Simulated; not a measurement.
SiO2:
Space group Pbcn (No. 60); a = 4.081 Å, b = 5.041 Å, c = 4.496 Å, α = 90.00°, β = 90.00°, γ = 90.00°

```
atom  site  symmetry       x       y       z
----  ----  --------  ------  ------  ------
Si      4c       .2.  0.0000  0.1521  0.2500
O       8d         1  0.2684  0.3828  0.0802
```

Relaxed with PBEsol.

Problem. Which orbitals make up the states near the band edges at the PBEsol level (PAW)?

Solution. Top 1 eV of the valence band: O 2p 98 %. Bottom 1 eV of the conduction band: Si 3s 48 %, O 2s 37 %, O 2p 9 %. Projections are on Löwdin-orthogonalised atomic valence shells; empty p or d shells of many metals are not among them.

Problem. Tabulate the density of states.

Solution. States/eV per cell of 12 atoms, in 0.25 eV bins, energy from the valence-band maximum.

```
E (eV)  total  O 2p  Si 3p  Si 3s
------  -----  ----  -----  -----
-7.85    2.49  1.71   0.38   0.23
-7.60    2.47  1.75   0.46   0.14
-7.35    4.11  2.99   0.77   0.18
-7.10    4.48  3.29   0.77   0.21
-6.85    3.50  2.58   0.62   0.15
-6.60    3.52  2.60   0.63   0.13
-6.35    5.18  3.90   0.90   0.12
-6.10    5.12  3.88   0.83   0.13
-5.85    5.29  4.06   0.81   0.14
-5.60    4.47  3.45   0.65   0.13
-5.35    5.85  4.59   0.86   0.14
-5.10    5.17  4.12   0.70   0.11
-4.85    4.18  3.35   0.54   0.09
-4.60    5.33  4.33   0.64   0.08
-4.35    5.72  4.77   0.59   0.08
-4.10    5.28  4.50   0.50   0.05
-3.85    5.53  4.80   0.47   0.03
-3.60    6.53  5.79   0.45   0.04
-3.35    6.49  5.91   0.29   0.03
-3.10    8.28  7.69   0.26   0.03
-2.85    6.89  6.48   0.15   0.02
-2.60    7.04  6.66   0.13   0.02
-2.35    5.78  5.47   0.11   0.02
-2.10    4.47  4.24   0.08   0.01
-1.85    5.38  5.15   0.07   0.01
-1.60    6.03  5.80   0.06   0.01
-1.35    4.89  4.72   0.04   0.01
-1.10    5.02  4.85   0.04   0.01
-0.85    5.63  5.45   0.04   0.01
-0.60    8.08  7.89   0.04   0.01
-0.35    7.69  7.53   0.03   0.01
-0.10    0.80  0.79   0.00   0.00
0.15     0.00  0.00   0.00   0.00
0.40     0.00  0.00   0.00   0.00
0.65     0.00  0.00   0.00   0.00
0.90     0.00  0.00   0.00   0.00
1.15     0.00  0.00   0.00   0.00
1.40     0.00  0.00   0.00   0.00
1.65     0.00  0.00   0.00   0.00
1.90     0.00  0.00   0.00   0.00
2.15     0.00  0.00   0.00   0.00
2.40     0.00  0.00   0.00   0.00
2.65     0.00  0.00   0.00   0.00
2.90     0.00  0.00   0.00   0.00
3.15     0.00  0.00   0.00   0.00
3.40     0.00  0.00   0.00   0.00
3.65     0.00  0.00   0.00   0.00
3.90     0.00  0.00   0.00   0.00
4.15     0.00  0.00   0.00   0.00
4.40     0.00  0.00   0.00   0.00
4.65     0.00  0.00   0.00   0.00
4.90     0.00  0.00   0.00   0.00
5.15     0.00  0.00   0.00   0.00
5.40     0.00  0.00   0.00   0.00
5.65     0.00  0.00   0.00   0.00
5.90     0.08  0.00   0.00   0.04
6.15     0.15  0.01   0.00   0.07
6.40     0.23  0.02   0.01   0.11
6.65     0.32  0.04   0.01   0.15
6.90     0.47  0.07   0.02   0.21
7.15     1.56  0.24   0.18   0.67
7.40     2.99  0.48   0.38   1.26
7.65     3.94  0.69   0.51   1.64
7.90     4.12  0.80   0.44   1.77
8.15     3.14  0.66   0.32   1.34
8.40     3.26  0.70   0.39   1.34
8.65     3.36  0.74   0.44   1.37
8.90     3.10  0.66   0.52   1.16
9.15     2.54  0.54   0.47   0.92
9.40     1.83  0.32   0.53   0.50
9.65     2.26  0.24   1.04   0.30
9.90     3.16  0.33   1.56   0.32
10.15    5.14  0.50   2.82   0.33
10.40    5.96  0.64   3.19   0.37
```

The first step of the workflow began from a Materials Project structure, measured or hypothetical; the Crystallography Open Database copy checked does not list it. It is not the phase usual at ambient conditions (space group No. 92, 152, 154). The PBEsol relaxation kept the symmetry of its start; whether a distortion lowers the energy is not shown.

Potentials: the earlier of the program's two PAW sets. The files were generated under PBE; for other functionals the program regenerates the frozen cores, and for LDA and PBEsol the local potential too.
